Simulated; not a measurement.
# Bi₂Se₃, one structure, two calculations

Cell: an entry of the Crystallography Open Database (COD), its atoms then relaxed with PBE in this cell.

```
Bi Se
1.0
     2.07150    1.19598    9.54533
    -2.07150    1.19598    9.54533
     0.00000   -2.39196    9.54533
Bi Se
2 3
Direct
  0.40061 0.40061 0.40061
  0.59939 0.59939 0.59939
  0.00000 0.00000 0.00000
  0.21115 0.21115 0.21115
  0.78885 0.78885 0.78885
```

Atom numbers follow the list; atoms alike are taken as one site, whose name carries the number of the first.

First run. The numbers come from a DFT calculation (PBE, plane waves and PAW, scalar-relativistic, 420 eV cutoff, Γ-centred 9×9×9 k-points, Fermi–Dirac smearing 0.02 eV).

```json
{"site": "Bi", "atom": "1", "V_zz (10²¹ V/m²)": "0.67", "η": "0.00"}
{"site": "Se3", "atom": "3", "V_zz (10²¹ V/m²)": "7.30", "η": "0.00"}
{"site": "Se4", "atom": "4", "V_zz (10²¹ V/m²)": "-1.25", "η": "0.00"}
```

Second run. The same atoms and settings, except that the functional is LDA.

Question: Given the first result, estimate the second.

Answer: 

```
site  atom   V_zz     η  change of V_zz
  Bi     1   0.62  0.00           -0.05
 Se3     3   7.24  0.00           -0.06
 Se4     4  -1.13  0.00           +0.12
```

The largest change of V_zz is on Se4, from -1.25 to -1.13. In per cent, |V_zz| changes by -1 on Se (all sites that start above 2).

Spin–orbit coupling is left out, which by the program's warning shifts gradients at and beside heavy atoms such as Bi by some per cent, and by up to a factor of two.
For the first run: With a gap of 0.2 eV on this mesh, small gradients can still move by 0.1 × 10²¹ V/m² or more as the k-mesh gets denser.
For the second run: The run finds no gap above 0.1 eV (a metal, or nearly one), so the gradients can move by 10 % or more with the k-mesh. Semilocal functionals make gaps too small and can close them, so the real compound need not be a metal.

Timing: of two timed runs behind this (inputs of 5 atoms), the shorter needed 18 s of wall time and the longer 44 s, on 4 threads of Arm Neoverse N1. Launch command: `dft run input.yaml --threads 4 --pin off --max-ram 8192MiB --backend cpu --events-out ev --progress --plain --runs-dir out`. The hosts were shared, and the program was a development build.
